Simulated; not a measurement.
A starting guess for CoPdN2:

```xyz
4
Lattice="1.3783 0.7958 5.7964 -1.3783 0.7958 5.7964 0.0000 -1.5915 5.7964" Properties=species:S:1:pos:R:3 pbc="T T T"
Co     0.0000     0.0000     8.6946
Pd     0.0000     0.0000     0.0000
N      0.0000     0.0000    15.4374
N      0.0000     0.0000     1.9518
```

Spin-polarised; directions of the starting spins, atom by atom: ↑ 0 0 0.

Question: What pressure and largest force component does plane-wave PAW PBE find here?

Answer: 22.4 GPa and 1.48 eV/Å.

Question: Cell and atoms are relaxed under the start's symmetry. What changes?

Answer: The volume grows by 7.0 % and the energy changes by -64 meV/atom; space group R-3m. Structure at the end of this first relaxation, on a coarse k-mesh:
```xyz
4
Lattice="1.3996 0.8081 6.0128 -1.3996 0.8081 6.0128 0.0000 -1.6161 6.0128" Properties=species:S:1:pos:R:3 pbc="T T T"
Co     0.0000     0.0000     9.0193
Pd     0.0000     0.0000     0.0000
N      0.0000     0.0000    16.0619
N      0.0000     0.0000     1.9766
```

The start of the workflow was typed in or built on a structure type; neither database checked (COD, Materials Project) lists it. Symmetry was held in the PBE relaxation; its stability against distortions is not shown here. The workflow began spin-polarised and lost its moments. Its formation energy is positive at this level, so this hypothetical cell is unstable against separation into the elements.

Potentials: the earlier of the program's two PAW sets.
